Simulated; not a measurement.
An unnamed-code run. Input:

Unnamed-code input:
```yaml
crystal:
  lattice:
    - [3.7381352248, 0.0, 0.0]
    - [-1.8690676124, 3.2373200674, 0.0]
    - [0.0, 0.0, 6.1430800209]
  atoms:
    - { symbol: Zn, position: [0.3333333333, 0.6666666667, 0.0006873576] }
    - { symbol: Zn, position: [0.6666666667, 0.3333333333, 0.5006873576] }
    - { symbol: S, position: [0.3333333333, 0.6666666667, 0.3743126424] }
    - { symbol: S, position: [0.6666666667, 0.3333333333, 0.8743126424] }
kpoints:
  mp_grid: { grid: [9, 9, 5] }
basis: { xc_grid: 2 }
hamiltonian:
  xc: lda
  pseudopotentials: { paw: { folder: ./paw }, kind: paw }
scf:
  occupations: { method: gaussian, width: 0.01 }
relax:
  f_tol: 0.002
  max_steps: 60
  cell: { stress_tol: 0.015 }
output: { eigenvalues: true }
```

Output (shortened):

```
Relaxation: its limit of steps is 60 (relax.max_steps)
Pseudopotentials: kind: paw
Pseudopotential: Zn, paw, valence charge 12
Pseudopotential: S, paw, valence charge 6
Functional definition: SPW92
Crystal: 4 atoms, lattice volume = 74.341 Å³
Basis set: ecut = 420 eV, 1449 PW (Γ), exchange–correlation on 50×50×90 points (8 copies of the dense FFT grid, shifted against one another)
Bands: 22, of which v1, the nominal top of the filled ones, is band 18 counted from 1 (17 counted from 0)
Symmetry: 12 space group operations
Space group: P63mc (ITA 186), of the structure as read, at distance tolerance 4.2e-5 Å
k-points: 36 of 405 (time reversal used)
PAW frozen core: Zn, regenerated for the run's functional, and the local potential with it
PAW frozen core: S, regenerated for the run's functional, and the local potential with it
Initial density: superposition of atomic densities (chi_scale 0.1, normalization cell, long waves kept (reshape's long-wave potential 0.00 eV rms))
Initial wavefunctions: pseudopotential atomic-orbital guess
Eigensolver: davidson
Functional: x = slater, c = lda
all-band conjugate gradients solve this SCF's bands
SCF 1 converged in 9 iterations: F = -8234.872338 eV  dr2 = 2.08e-9
relax step   1: F+E_penalty+E_count = -8234.87233809 eV  Δ(F+E_penalty+E_count) = +0.000e0 eV  max|allowed force component| = 7.541e-3 eV/Å  Δτ_max = 0.0000 Å  P = -0.006 GPa  Ω = 74.341 Å³  (9 SCF iters, dr2 threshold 1.00e-7 eV, accepted)
density extrapolation: transplant  |δρ|_rms = 2.767e-2 e/Å³  SAD shift = 1.146e-3 e/Å³
Crystal: 4 atoms, lattice volume = 74.338 Å³
Initial density: handed on by an earlier stage of this run
Initial wavefunctions: those handed on with the density
SCF 2 converged in 3 iterations: F = -8234.872344 eV  dr2 = 8.26e-10
relax step   2: F+E_penalty+E_count = -8234.87234380 eV  Δ(F+E_penalty+E_count) = -5.717e-6 eV  max|allowed force component| = 5.180e-3 eV/Å  Δτ_max = 0.0002 Å  P = -0.002 GPa  Ω = 74.338 Å³  energy of the carried Pulay correction = +1.112e-6 eV  (3 SCF …
density extrapolation: transplant  |δρ|_rms = 2.767e-2 e/Å³  SAD shift = 2.175e-3 e/Å³
Crystal: 4 atoms, lattice volume = 74.340 Å³
SCF 3 converged in 5 iterations: F = -8234.872347 eV  dr2 = 8.61e-11
relax step   3: F+E_penalty+E_count = -8234.87234699 eV  Δ(F+E_penalty+E_count) = -3.186e-6 eV  max|allowed force component| = 1.642e-4 eV/Å  Δτ_max = 0.0004 Å  P = -0.004 GPa  Ω = 74.340 Å³  energy of the carried Pulay correction = +3.241e-7 eV  (5 SCF …
Crystal: 4 atoms, lattice volume = 74.340 Å³
Initial wavefunctions: pseudopotential atomic-orbital guess (no wavefunctions were taken with the density)
SCF 4 converged in 5 iterations: F = -8234.872345 eV  dr2 = 3.30e-12
relax step   4: F+E_penalty+E_count = -8234.87234461 eV  Δ(F+E_penalty+E_count) = +2.382e-6 eV  max|allowed force component| = 1.658e-4 eV/Å  Δτ_max = 0.0000 Å  P = -0.004 GPa  Ω = 74.340 Å³  stress off target by 8.20e-3 GPa  SCF on the basis re-selected at …
SCF converged after 5 iterations
Stability not checked: this state was not tested for a lower state beside it, because too few of the mixer's solves of this state at the end of the SCF gave a …
Free energy (F): -8234.872345 eV
Harris-Foulkes:  -8234.872345 eV  (|F-HF|=3.64e-12)
Internal energy: -8234.872345 eV  (E = F + TS)
E sigma→0 (E₀):  -8234.872345 eV
Fermi energy:    7.406969 eV
--- Per-component energies (eV) ---
  E_band       = 16.811093
  E_kinetic    = 511.730643
  E_local      = -4472.820025  (includes V_loc(G=0)·N_el)
  E_nonlocal   = 1714.966886
  E_hartree    = 1699.569761
  E_xc         = -333.683542
  E_vxc        = -271.446264  (∫ρ·V_xc dr)
  E_paw        = -4803.902319  (= ΣΔE_a)
  E_vpaw       = -864.759234  (= ΣTr[D̂ρ^β])
  E_aug_tail   = -0.000505  (compensation charges beyond the density's cutoff)
  E_ewald      = -2554.153926
  E_core_change = 3.420682  (= ΣΔE_core)
  E_smearing   =  0.000000  (= −TS)
  E_closure    =  0.000000  (closes the sum)
  Σ components = -8234.872345   (vs F -8234.872345, Δ=0.00e0)
--- Forces (eV/Å), atoms counted from 1 ---
  atom   1  Zn     0.00000000     0.00000000     0.00016587
  atom   2  Zn     0.00000000     0.00000000     0.00016587
  atom   3  S      0.00000000     0.00000000    -0.00016581
  atom   4  S      0.00000000     0.00000000    -0.00016581
  max |Σ_I F_I| component: 1.38e-7 eV/Å
--- Stress (GPa, compression-positive) ---
       -0.001840       0.000000       0.000000
        0.000000      -0.001840       0.000000
        0.000000       0.000000      -0.008204
  P = ⅓ Tr σ = -0.0040 GPa (-0.040 kbar)
  The stress holds the Pulay correction. Without it, at fixed plane waves, as pw.x and ABINIT print it: P = -0.0645 GPa
  The stress includes an estimate of the error left by incomplete SCF convergence (largest component 0.0000 GPa).
--- Band table (eV; the first three rows and the last of 36) ---
  k-point 0: bands = ["-7.2906", "-6.2159", "-0.4433", "-0.4232", "-0.4232", "-0.3335", "-0.3335", "0.0635", "0.0635", "0.1530", "0.1530", "0.2960", "0.5121", "5.3241", "5.3241", "6.2105", "6.3141", "6.3141", "8.4998", "9.3042", "12.4039", "12.4039"]
  k-point 1: bands = ["-7.2041", "-6.3393", "-0.4521", "-0.4177", "-0.4177", "-0.3453", "-0.3453", "-0.1448", "0.0745", "0.0745", "0.1470", "0.1470", "1.3119", "5.3718", "5.4105", "5.4105", "6.2099", "6.2099", "9.1988", "9.4060", "12.4099", "12.4658"]
  k-point 2: bands = ["-6.9646", "-6.6370", "-0.4557", "-0.4002", "-0.4002", "-0.3875", "-0.3727", "-0.3727", "0.1008", "0.1008", "0.1286", "0.1286", "2.5272", "3.9440", "5.6436", "5.6436", "5.9481", "5.9481", "9.6741", "9.8332", "12.5544", "12.6949"]
  k-point 35: bands = ["-5.9267", "-5.9267", "-0.3125", "-0.2963", "-0.2963", "-0.1989", "-0.0190", "-0.0190", "0.0610", "0.0656", "0.4836", "0.4836", "1.2320", "1.2320", "2.6515", "3.2237", "4.7005", "4.7005", "10.8219", "10.8219", "11.7214", "13.0509"]
  band table: 22 of 22 bands, residual norms ≤ 1.0e-3 eV
--- Relaxed structure (3 steps of the walk, 3 accepted, 1 SCFs on fresh bases) ---
  F+E_penalty+E_count = -8234.87234461 eV   max|allowed force component| = 1.658e-4 eV/Å   (the final SCF, on the basis selected at the relaxed cell)
to start a new deck from the relaxed geometry:
  cell:  # Å, volume = 74.3399 Å³
    - [3.7381256479352087, 0.0, 0.0]
    - [-1.8690628239676044, 3.237311773650055, 0.0]
    - [0.0, 0.0, 6.143040606831921]
  atoms:
    - { symbol: Zn, position: [0.33333333333333337, 0.6666666666666667, 0.0005925821937949633] }
    - { symbol: Zn, position: [0.6666666666666667, 0.33333333333333337, 0.5005925821937951] }
    - { symbol: S, position: [0.33333333333333337, 0.6666666666666667, 0.37440741780620507] }
    - { symbol: S, position: [0.6666666666666667, 0.33333333333333337, 0.8744074178062052] }
```

Cost: roughly 30 core-seconds on shared cores.

Space group P6_3mc (wurtzite). The LDA relaxation kept the symmetry of its start.

Potentials: the earlier of the program's two PAW sets. The files were generated under PBE; for other functionals the program regenerates the frozen cores, and for LDA and PBEsol the local potential too.

The unnamed code is a plane-wave DFT program.
